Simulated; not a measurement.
Given:

TaMo:
```xyz
4
Lattice="1.3005 -5.3986 0.0000 1.3005 5.3986 0.0000 0.0000 0.0000 4.7722" Properties=species:S:1:pos:R:3 pbc="T T T"
Ta     1.3005    -1.9184     1.1930
Mo     1.3005    -4.6653     1.1930
Ta     1.3005     1.9184     3.5791
Mo     1.3005     4.6653     3.5791
```

This is the PBEsol-relaxed structure.

Q: All from the unnamed program at the PBEsol level (PAW), unless another level is named. Give the density of states at the Fermi level.

A: 1.1 states/eV per atom (mean over ±0.08 eV).

Q: Give the formation energy from the elements (no fitted shifts).

A: 262 meV/atom.

Space group Cmcm. The start of the workflow was typed in or built on a structure type; neither database checked (COD, Materials Project) lists it. Its standing as an ambient phase is unchecked. The PBEsol relaxation kept the symmetry of its start; whether a distortion lowers the energy is not shown. No spin polarisation was allowed. Its formation energy is positive at this level, so the cell may be metastable or incomplete. The references are the lowest solids computed at this level, not always the standard phases. Spin–orbit coupling is left out wherever it is not named.

Potentials: the earlier of the program's two PAW sets. The files were generated under PBE; for other functionals the program regenerates the frozen cores, and for LDA and PBEsol the local potential too.
